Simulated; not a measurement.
TiPbO₃:
Space group P4mm (No. 99); a = 3.859 Å, b = 3.859 Å, c = 4.270 Å, α = 90.00°, β = 90.00°, γ = 90.00°

```tsv
atom	site	symmetry	x	y	z
Ti	1b	4mm	0.5000	0.5000	0.5832
Pb	1a	4mm	0.0000	0.0000	0.1235
O	2c	2mm.	0.0000	0.5000	0.4940
O	1b	4mm	0.5000	0.5000	0.9956
```

Relaxed with PBEsol.

Question: Give the optical modes at the zone centre with their infrared activity from DFPT, the unnamed program at the PBEsol level (PAW).

Answer: Transverse frequencies, without the LO–TO term; a row sums one degenerate level.

```tsv
ω (cm⁻¹)	degeneracy	IR ((D/Å)²/amu)	activity	symmetry
94	2	20.00	IR	E
156	1	6.70	IR	A1
215	2	90.22	IR	E
273	2	0.90	IR	E
276	1	0.00	IR-inactive	B1
367	1	17.76	IR	A1
499	2	30.95	IR	E
677	1	28.30	IR	A1
```

Question: How high does the top mode go among those that the LO–TO term moves?

Answer: 670 cm⁻¹ for q along x, 670 cm⁻¹ for q along y, 804 cm⁻¹ for q along z.

Symmetry was held in the PBEsol relaxation; of distortions, only those at the zone centre were tested. The run is not spin-polarised. Spin–orbit coupling is left out wherever it is not named.

Potentials: the earlier of the program's two PAW sets. The files were generated under PBE; for other functionals the program regenerates the frozen cores, and for LDA and PBEsol the local potential too.
